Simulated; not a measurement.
GaN (zinc blende, F-43m) at seven volumes, PBEsol in a plane-wave PAW code, scaled uniformly. One row is withheld.

```json
[
 {"V (Å³/atom)": "10.353", "P (GPa)": "21.80", "gap on the k-mesh (eV)": "2.30"},
 {"V (Å³/atom)": "10.694", "P (GPa)": "13.32", "gap on the k-mesh (eV)": "2.09"},
 {"V (Å³/atom)": "11.036", "P (GPa)": "6.12", "gap on the k-mesh (eV)": "1.89"},
 {"V (Å³/atom)": "11.377", "P (GPa)": "-0.01", "gap on the k-mesh (eV)": "1.70"},
 {"V (Å³/atom)": "11.718", "P (GPa)": "-5.23", "gap on the k-mesh (eV)": "1.51"},
 {"V (Å³/atom)": "12.059", "P (GPa)": "?", "gap on the k-mesh (eV)": "?"},
 {"V (Å³/atom)": "12.401", "P (GPa)": "-13.42", "gap on the k-mesh (eV)": "1.16"}
]
```

Q: Fit the shown pressures and predict the withheld one.

A: P = (3/2)B₀(x^(7/2) − x^(5/2))[1 + (3/4)(B′ − 4)(x − 1)] with x = (V₀/V)^(2/3). Least squares on the six rows gives V₀ = 11.376 Å³/atom, B₀ = 188 GPa, B′ = 4.38. At V = 12.059, x = 0.9619 and P = -9.65 GPa. The run itself gave -9.66 GPa.

Q: Do the same for the gap.

A: A parabola in y = ln(V/V₀) gives E_g = 1.70 + (-6.3)y + (1)y² eV; at y = 0.0583 that is 1.33 eV. The run gave 1.33 eV.

The PBEsol relaxation kept the symmetry of its start. Spin–orbit coupling is left out wherever it is not named.

Potentials: the later of the program's two PAW sets.
